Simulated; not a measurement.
TiO$_{2}$:
Space group Pbcn (No. 60); a = 4.538 Å, b = 5.495 Å, c = 4.880 Å, α = β = γ = 90.00°

```json
[
 {"atom": "Ti", "site": "4c", "symmetry": ".2.", "x": "0.0000", "y": "0.1751", "z": "0.7500"},
 {"atom": "O", "site": "8d", "symmetry": "1", "x": "0.2284", "y": "0.1182", "z": "0.4188"}
]
```

Relaxed with PBEsol.

Give the optical modes at the zone centre with their infrared activity from DFPT, PBEsol in a plane-wave PAW code.

Transverse frequencies, without the LO–TO term; a row sums one degenerate level.

| ω (cm⁻¹) | degeneracy | IR ((D/Å)²/amu) | activity | symmetry |
|---|---|---|---|---|
| 145 | 1 | 0.00 | IR-inactive | B3g |
| 167 | 1 | 0.00 | IR-inactive | Ag |
| 170 | 1 | 0.00 | IR-inactive | B1g |
| 192 | 1 | 131.74 | IR | B1u |
| 198 | 1 | 136.31 | IR | B3u |
| 220 | 1 | 0.00 | IR-inactive | B3g |
| 247 | 1 | 13.75 | IR | B1u |
| 285 | 1 | 0.99 | IR | B3u |
| 288 | 1 | 0.00 | IR-inactive | B1g |
| 296 | 1 | 106.36 | IR | B2u |
| 305 | 1 | 0.00 | IR-inactive | Ag |
| 306 | 1 | 0.00 | IR-inactive | Au |
| 318 | 1 | 0.00 | IR-inactive | B1g |
| 340 | 1 | 0.00 | IR-inactive | B2g |
| 346 | 1 | 0.00 | IR-inactive | Au |
| 351 | 1 | 131.70 | IR | B3u |
| 382 | 1 | 0.00 | IR-inactive | B3g |
| 407 | 1 | 0.00 | IR-inactive | B2g |
| 417 | 1 | 63.10 | IR | B1u |
| 420 | 1 | 44.83 | IR | B2u |
| 422 | 1 | 0.00 | IR-inactive | Ag |
| 432 | 1 | 0.00 | IR-inactive | B1g |
| 446 | 1 | 0.00 | IR-inactive | B3g |
| 473 | 1 | 8.08 | IR | B3u |
| 511 | 1 | 0.00 | IR-inactive | B2g |
| 512 | 1 | 0.00 | IR-inactive | Au |
| 531 | 1 | 0.00 | IR-inactive | Ag |
| 545 | 1 | 21.49 | IR | B1u |
| 561 | 1 | 0.00 | IR-inactive | B1g |
| 612 | 1 | 0.00 | IR-inactive | B3g |
| 621 | 1 | 0.00 | IR-inactive | Au |
| 696 | 1 | 9.06 | IR | B2u |
| 807 | 1 | 0.00 | IR-inactive | B2g |

How high does the top mode go among those that the LO–TO term moves?

830 cm⁻¹ for q along x, 783 cm⁻¹ for q along y, 803 cm⁻¹ for q along z.

This is a known high-pressure phase of the composition, computed here at zero pressure and temperature. Symmetry was held in the PBEsol relaxation; whether a distortion lowers the energy is not shown. The run is not spin-polarised.

Potentials: the earlier of the program's two PAW sets. The files were generated under PBE; for other functionals the program regenerates the frozen cores, and for LDA and PBEsol the local potential too.
